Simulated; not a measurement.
Input:

BeS in space group P6_422 (No. 181; Be on 3c, S on 3d), a = b = 3.3989 Å, c = 7.6723 Å, α = β = 90.00°, γ = 120.00°.

This is the LDA-relaxed structure.

Q: All from DFT-LDA with PAW potentials, unless another level is named. Estimate the smallest direct gap on the standard path.

A: 3.75 eV.

Q: Predict the formation energy from the elements (no fitted shifts).

A: -0.85 eV/atom.

Q: Predict the valence-band maximum.

A: on the Γ–M line, 4 % of the way from Γ.

The start of the workflow was typed in or built on a structure type; neither database checked (COD, Materials Project) lists it. COD files the formula under space group No. 216. Whether it is the stable phase at ambient conditions was not checked. Symmetry was held in the LDA relaxation; whether a distortion lowers the energy is not shown. The references are the lowest solids computed at this level, not always the standard phases.

Potentials: the earlier of the program's two PAW sets. The files were generated under PBE; for other functionals the program regenerates the frozen cores, and for LDA and PBEsol the local potential too.
